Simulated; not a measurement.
## Settings compared: CeNi

input.yaml:

```yaml
crystal:
  lattice:
    - [0.0, 2.596994, 2.596994]
    - [2.596994, 0.0, 2.596994]
    - [2.596994, 2.596994, 0.0]
  atoms:
    - { symbol: Ce, position: [0.0, 0.0, 0.0] }
    - { symbol: Ni, position: [0.5, 0.5, 0.5] }
  symmetry: { tolerance: 0.0003 }
kpoints:
  mp_grid: { grid: [6, 6, 6], shift: [0, 0, 0] }
magnetization:
  spin_polarized: false
scf:
  occupations: { method: gaussian, width: 0.064 }
hamiltonian:
  pseudopotentials: { kind: paw }
  xc: r2scan
basis:
  ecutwfc: 500
output:
  forces: true
  stress: true
  eigenvalues: true
  write_density: true
  write_potential: true
  elf: true
  volumetric_format: npy
relax:
  max_steps: 40
  cell: {}
```

The command:

```bash
dft run input.yaml --threads 1 --pin off --max-ram 2560MiB --backend cpu --events-out ev --progress --plain --runs-dir out
```

Origin of the cell: a known structure type with other elements, at an estimated volume, so it need not be a known compound.

Output of this run (shortened):

```
band count auto-derived: 25 (N_el = 30.0; filled up to band 15; 19 by the electrons, moments and atoms)
Pseudopotentials: kind: paw
Pseudopotential: Ce, paw, valence charge 12, recommended cutoff 500 eV (meta_gga), Ce.paw
Pseudopotential: Ni, paw, valence charge 18, recommended cutoff 500 eV (meta_gga), Ni.paw
Functional definition: r2SCAN
  exchange = r2scan_x(k0 = k0, k1 = k1, a1 = a1)
  correlation = r2scan_c
this run first makes a single point of its starting geometry, whose open f shells choose their order, for its own SCFs to start from. `scf.lower_state_search: off` leaves that single point out
Crystal: 2 atoms, lattice volume = 35.030 Å³
Basis set: ecut = 500 eV, 893 PW (Γ), exchange–correlation on 108×108×108 points (64 copies of the dense FFT grid, shifted against one another)
Bands: 25, of which v1, the nominal top of the filled ones, is band 15 counted from 1 (14 counted from 0)
[… 9 lines left out …]
Initial density: superposition of atomic densities (chi_scale 0.1, normalization cell, long waves kept (reshape's long-wave potential 0.00 eV rms))
Functional: x = r2scan, c = r2scan; τ floored in thin density (d = 2e-4 eV/Å³)
SCF iter   1: F=—  HF=-12439.387266 eV  Δρ=2.05e-1  dr2=1.08e1  dr2_τ=2.32e-1  defer=1
SCF iter   2: F=—  HF=-12446.837670 eV  Δρ=4.86e-1  dr2=6.56e1  dr2_τ=1.28e0  defer=36  recentre
SCF iter   3: F=—  HF=-12436.973677 eV  Δρ=1.84e-1  dr2=8.42e0  dr2_τ=1.57e-1  defer=21
SCF iter   4: F=—  HF=-12434.771554 eV  Δρ=6.62e-2  dr2=7.70e-1  dr2_τ=5.09e-2  defer=27
SCF iter   5: F=—  HF=-12434.994703 eV  Δρ=2.99e-2  dr2=2.70e-1  dr2_τ=1.75e-2  defer=27
[… 11 lines left out …]
SCF iter  17: F=—  HF=-12434.749871 eV  Δρ=8.48e-5  dr2=1.76e-6  dr2_τ=6.35e-8  defer=20
SCF iter  18: F=—  HF=-12434.749851 eV  Δρ=6.76e-5  dr2=1.43e-6  dr2_τ=6.82e-9  defer=20
SCF iter  19: F=—  HF=-12434.749851 eV  Δρ=9.67e-6  dr2=1.81e-8  dr2_τ=5.11e-10  defer=20
SCF iter  20: F=—  HF=-12434.749851 eV  Δρ=2.11e-6  dr2=9.09e-10  dr2_τ=3.68e-11  defer=20
SCF iter  21: F=-12434.749851 eV  HF=-12434.749851 eV  Δρ=3.61e-6  dr2=4.39e-9  dr2_τ=5.50e-12
relax step   1: F+E_penalty+E_count = -12434.749851 eV  Δ(F+E_penalty+E_count) = +0.000e0 eV  max|allowed force component| = 0.0 eV/Å  Δτ_max = 0.0000 Å  P = +20.807 GPa  Ω = 35.030 Å³  (2 SC […]
relax step   2: F+E_penalty+E_count = -12435.127898 eV  Δ(F+E_penalty+E_count) = -3.780e-1 eV  max|allowed force component| = 0.0 eV/Å  Δτ_max = 0.0000 Å  P = +3.935 GPa  Ω = 40.407 Å³  energ […]
relax step   3: F+E_penalty+E_count = -12435.150376 eV  Δ(F+E_penalty+E_count) = -2.248e-2 eV  max|allowed force component| = 0.0 eV/Å  Δτ_max = 0.0000 Å  P = +1.130 GPa  Ω = 41.905 Å³  energ […]
relax step   4: F+E_penalty+E_count = -12435.152362 eV  Δ(F+E_penalty+E_count) = -1.986e-3 eV  max|allowed force component| = 0.0 eV/Å  Δτ_max = 0.0000 Å  P = -0.069 GPa  Ω = 42.626 Å³  energ […]
relax step   5: F+E_penalty+E_count = -12435.152393 eV  Δ(F+E_penalty+E_count) = -3.092e-5 eV  max|allowed force component| = 0.0 eV/Å  Δτ_max = 0.0000 Å  P = -0.001 GPa  Ω = 42.584 Å³  energ […]
relax step   6: F+E_penalty+E_count = -12435.158519 eV  Δ(F+E_penalty+E_count) = -6.126e-3 eV  max|allowed force component| = 0.0 eV/Å  Δτ_max = 0.0000 Å  P = +0.052 GPa  Ω = 42.584 Å³  stress off target by 5.18e-2 GPa […]
relax step   7: F+E_penalty+E_count = -12435.158508 eV  Δ(F+E_penalty+E_count) = +1.107e-5 eV  max|allowed force component| = 0.0 eV/Å  Δτ_max = 0.0000 Å  P = +0.000 GPa  Ω = 42.615 Å³  energ […]
relax step   8: F+E_penalty+E_count = -12435.158508 eV  Δ(F+E_penalty+E_count) = -3.467e-9 eV  max|allowed force component| = 0.0 eV/Å  Δτ_max = 0.0000 Å  P = +0.000 GPa  Ω = 42.615 Å³  stress off target by 2.39e-5 GPa […]
SCF 9 converged in 6 iterations: F = -12435.158508 eV  dr2 = 1.54e-11
basis re-selected at this cell: Δ(F+E_penalty+E_count) = -3.467e-9 eV, ΔP = -0.000 GPa vs the last step (what re-selecting the basis moved, of the pressure what is left beyond the Pulay corre […]
SCF converged after 6 iterations
Free energy (F): -12435.158508 eV
Harris-Foulkes:  -12435.158508 eV  (|F-HF|=3.64e-12)
Internal energy: -12435.143461 eV  (E = F + TS)
E sigma→0 (E₀):  -12435.150985 eV
Entropy (-TS):   -0.015047 eV (-7.524 meV/atom)
Fermi energy:    14.828438 eV
--- Per-component energies (eV) ---
  E_band       = -383.427999
  E_kinetic    = 661.282892
  E_local      = -4955.750196  (includes V_loc(G=0)·N_el)
  E_nonlocal   = 592.353206
  E_hartree    = 2105.135518
  E_xc         = -299.414704
  E_vxc        = -397.414557  (∫ρ·V_xc dr)
  E_paw        = -7141.000357  (= ΣΔE_a)
  E_vpaw       = -518.327370  (= ΣTr[D̂ρ^β])
  E_aug_tail   = 0.000232  (compensation charges beyond the density's cutoff)
  E_vtau       = 24.156595  (kinetic-family band-sum trace: ∫τ·v_τ [+ j·A + Jᵃ·Aᵃ] dr)
  E_ewald      = -3397.532361
  E_core_change = -0.217692  (= ΣΔE_core)
  E_smearing   = -0.015047  (= −TS)
  Σ components = -12435.158508   (vs F -12435.158508, Δ=0.00e0)
--- Forces (eV/Å), atoms counted from 1 ---
  atom   1  Ce     0.000000    -0.000000     0.000000
  atom   2  Ni     0.000000    -0.000000    -0.000000
  max |Σ_I F_I| component: 0.0 eV/Å
--- Stress (GPa, compression-positive) ---
        0.000024      -0.000000       0.000000
       -0.000000       0.000024      -0.000000
        0.000000      -0.000000       0.000024
  P = ⅓ Tr σ = 0.0000 GPa (0.000 kbar)
--- Relaxed structure (6 steps of the walk, 6 accepted, 2 SCFs on fresh bases) ---
  F+E_penalty+E_count = -12435.158508 eV   max|allowed force component| = 0.0 eV/Å   (the final SCF, on the basis selected at the relaxed cell)
  cell:  # Å, volume = 42.6154 Å³
    - [0.0, 2.772335, 2.772335]
    - [2.772335, 0.0, 2.772335]
    - [2.772335, 2.772335, 0.0]
  atoms:
    - { symbol: Ce, position: [0.0, 0.0, 0.0] }
    - { symbol: Ni, position: [0.5, 0.5, 0.5] }
```

The same input was run again with these changes:

1. `scf.eigensolver.kind` default → davidson; `basis.precision` default → f64; `basis.xc_grid` default → 1
2. `scf.algorithm` default → density_mixing; `scf.eigensolver.kind` default → davidson; `basis.precision` default → f64
3. `scf.initial_density.chi_scale` default → 0.3
4. `scf.occupations.method` gaussian → methfessel_paxton; `scf.occupations.width` 0.064 → 0.05

```
 run        end  SCF iterations  volume (Å³/atom)  max force component (eV/Å)  gap on mesh (eV)  moment (μB)  ΔE(σ→0) (meV/atom)
base  converged              86             21.31                       0.000              none            –                   0
   1  converged              78             21.29                       0.000              none            –                0.01
   2  converged             100             21.31                       0.000              none            –                0.00
   3  converged              87             21.31                       0.000              none            –                0.00
   4  converged              92             21.33                       0.000              none            –                0.61
```

Energies are compared only where functional, datasets, charge and starting cell are the same.

Caveats of the base run: f shells without a U or exact exchange are poorly placed; no spin polarisation, so a magnetic state may lie lower; no spin-orbit coupling, though heavy elements are present; the k mesh is coarse if the cell is a metal; the relaxation held the start's symmetry, so the end may be a saddle point.

The base run took 20 s on 1 thread of Intel(R) Xeon(R) 6975P-C (Granite Rapids), on a shared host, peak memory 0.51 GiB, from the program's own first density.
